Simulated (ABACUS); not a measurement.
Band structure of Ti (P6_3/mmc, 2 atoms in the cell; from Materials Project mp-46).

```xyz
2
Lattice="2.9357 0.0000 0.0000 -1.4679 2.5424 0.0000 0.0000 0.0000 4.6409" Properties=species:S:1:pos:R:3 pbc="T T T"
Ti     0.0000     1.6949     1.1602
Ti     1.4679     0.8475     3.4806
```

Computed with LDA (PW92), PseudoDojo 0.4 standard norm-conserving LDA (tails mended) pseudopotentials (plane waves; ABACUS).

Settings: KPT = Gamma 10 10 6 0 0 0; basis_type = pw; dft_functional = PWLDA; ecutwfc = 84 Ry; smearing_method = mv; smearing_sigma = 0.0199916 Ry; potentials = PseudoDojo 0.4 standard norm-conserving LDA (tails mended); symmetry = 1; symmetry_prec = 1e-05; nbands = 18; ks_solver = cg; scf_nmax = 100; scf_thr = 1.0e-09 Ry; mixing_type = pulay.

The structure comes from a collection of computed structures, made at another level of theory; the collection holds predicted forms beside known ones. No clean gap shows at this smearing width and mesh (spacing up to 0.25 Å⁻¹); the mesh is coarse for partly filled bands, so the values carry mesh errors.

Points are given in units of this cell's reciprocal vectors. Levels in eV from the Fermi level, bands 9 to 16:
```json
[
 {"point": "Γ (0 0 0)", "9": "-6.11", "10": "-2.67", "11": "0.77", "12": "0.77", "13": "0.91", "14": "1.27", "15": "1.27", "16": "1.60"},
 {"point": "M (0.5 0 0)", "9": "-2.31", "10": "-2.15", "11": "-1.84", "12": "-0.55", "13": "0.45", "14": "0.64", "15": "1.20", "16": "3.37"},
 {"point": "K (0.333 0.333 0)", "9": "-1.69", "10": "-1.35", "11": "-1.35", "12": "-1.25", "13": "0.23", "14": "0.23", "15": "1.52", "16": "3.11"},
 {"point": "A (0 0 0.5)", "9": "-4.25", "10": "-4.25", "11": "0.12", "12": "0.12", "13": "0.67", "14": "0.67", "15": "0.67", "16": "0.67"},
 {"point": "L (0.5 0 0.5)", "9": "-2.53", "10": "-2.53", "11": "-0.80", "12": "-0.80", "13": "1.41", "14": "1.41", "15": "1.72", "16": "1.72"},
 {"point": "H (0.333 0.333 0.5)", "9": "-1.21", "10": "-1.21", "11": "-1.08", "12": "-1.08", "13": "-0.17", "14": "-0.17", "15": "1.68", "16": "1.68"}
]
```

4 bands cross the Fermi level along this path, so the cell has no gap at this level.

“Tails mended”: in these copies of the files the far tail of each local potential was reset to the Coulomb form.
